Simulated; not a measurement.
Phonons of a relaxed structure of Ti3Al by density-functional perturbation theory (low response-accuracy setting, no LO–TO term) at Γ and zone-boundary points with q components 0 or ½ of the primitive reciprocal vectors. Computed with PBE (plane waves to 420 eV, PAW, scalar-relativistic). Γ-centred k-mesh 8×8×8, Fermi–Dirac smearing 0.05 eV. The values are rounded to 5 cm⁻¹; in metals and narrow-gap cells they move by 10 % and more with mesh and smearing.

```xyz
8
Lattice="5.7558 0.0000 0.0000 -2.8779 4.9846 0.0000 0.0000 0.0000 4.6540" Properties=species:S:1:pos:R:3 pbc="T T T"
Ti     2.8779     3.2929     1.1635
Ti    -1.4128     4.1388     3.4905
Ti     1.4651     0.8459     1.1635
Ti     0.0000     1.6917     3.4905
Ti     4.2907     0.8459     1.1635
Ti     1.4128     4.1388     3.4905
Al     0.0000     3.3231     1.1635
Al     2.8779     1.6615     3.4905
```

Space group P6₃/mmc (No. 194), AFLOW prototype A3B_hP8_194_h_c (D0_19, as in Ni3Sn).

Q: Are there soft modes? Where, and how strong?

A: No instability shows at these points (nothing beyond 15i cm⁻¹, the threshold used here). Other wavevectors were not sampled, so this does not prove stability.

Q: Give the phonon wavenumbers.

A: 
| q | wavenumbers (cm⁻¹; i marks imaginary) |
|---|---|
| Γ | 0 (×3), 145 (×2), 155 (×2), 170 (×3), 190, 215 (×2), 250 (×2), 260, 265, 275, 290 (×2), 295 (×2), 310 (×2) |
| M (½, 0, 0) | 95, 100, 125, 140, 175, 180, 185, 190, 195, 200 (×2), 220 (×2), 230 (×2), 235, 245, 265, 290 (×2), 295 (×3), 310 |
| A (0, 0, ½) | 130 (×4), 200 (×2), 205 (×4), 215 (×2), 230 (×4), 235 (×2), 305 (×4), 315 (×2) |
| L (½, 0, ½) | 150 (×2), 160 (×4), 185 (×2), 190 (×2), 205 (×2), 240 (×2), 255 (×2), 260 (×2), 295 (×2), 310 (×2), 315 (×2) |

No spin polarisation in the result.
